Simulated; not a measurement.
The cell whose phonons are given is a generated cell of Ta: the first start was made by placing the elements on the sites of a structure type, and the end was not matched to a known phase here, so it may be hypothetical. Known forms of Ta include space group No. 229.

Phonons of a relaxed structure of Ta by density-functional perturbation theory (low response-accuracy setting, no LO–TO term) at Γ and zone-boundary points with q components 0 or ½ of the primitive reciprocal vectors. All values below come from r2SCAN (plane waves to 500 eV, PAW, scalar-relativistic). Γ-centred k-mesh 20×20×18, Fermi–Dirac smearing 0.05 eV. The values are rounded to 5 cm⁻¹; in metals and narrow-gap cells they move by 10 % and more with mesh and smearing.

```
Ta
1.0
    2.87571     0.00000     0.00000
   -1.43786     2.49044     0.00000
    0.00000     0.00000     2.71744
Ta
1
Direct
  0.00000   0.00000   0.00000
```

Space group P6/mmm (No. 191), AFLOW prototype A_hP1_191_a (A_f, as in Sn).

```tsv
q	wavenumbers (cm⁻¹; i marks imaginary)
Γ	0 (×3)
M (½, 0, 0)	90i, 105, 180
A (0, 0, ½)	80i (×2), 220
L (½, 0, ½)	95, 170, 240
```

It is dynamically unstable: imaginary modes at M (½, 0, 0) (90i cm⁻¹), A (0, 0, ½) (80i cm⁻¹).

Following the mode at M (½, 0, 0): The pattern moves Ta by 1.00 (largest amplitude of each element, relative to the largest of all) and lowers the symmetry to Pmmn (No. 59) in a cell of 2 atoms. On relaxation it does not go back: it reaches Immm (No. 71) at a tolerance of 0.01 Å, I4/mmm (No. 139) at 0.1 Å, 0.53 eV/atom below the parent; volume -5.5 %.

Space group Immm (No. 71); a = 2.7679 Å, b = 2.7860 Å, c = 4.7677 Å, α = β = γ = 90.00°

| atom | site | symmetry | x | y | z |
|---|---|---|---|---|---|
| Ta | 2a | mmm | 0.0000 | 0.0000 | 0.0000 |
(The calculation used a cell of 1 atom; values per cell refer to that cell.)

Following the mode at A (0, 0, ½) (one member of a degenerate set): The pattern moves Ta by 1.00 (largest amplitude of each element, relative to the largest of all) and lowers the symmetry to Cmcm (No. 63) in a cell of 2 atoms. On relaxation it does not go back: it reaches Cmcm (No. 63), AFLOW prototype A_oC4_63_c (A20), 0.49 eV/atom below the parent; volume -5.2 %.

Ta has the orthorhombic space group Cmcm (No. 63), Pearson symbol oS4. Cell: a = 2.7117 Å, b = 5.5018 Å, c = 4.9468 Å, α = β = γ = 90.00°. Ta on 4c is surrounded by 2 Ta at 2.712 Å and 2 Ta at 2.872 Å and 8 Ta at 3.067–3.102 Å. (Neighbours: up to the widest gap in distance over summed covalent radii, below 1.35, at either atom.)
(The calculation used a cell of 2 atoms; values per cell refer to that cell.)

No spin polarisation in the result.
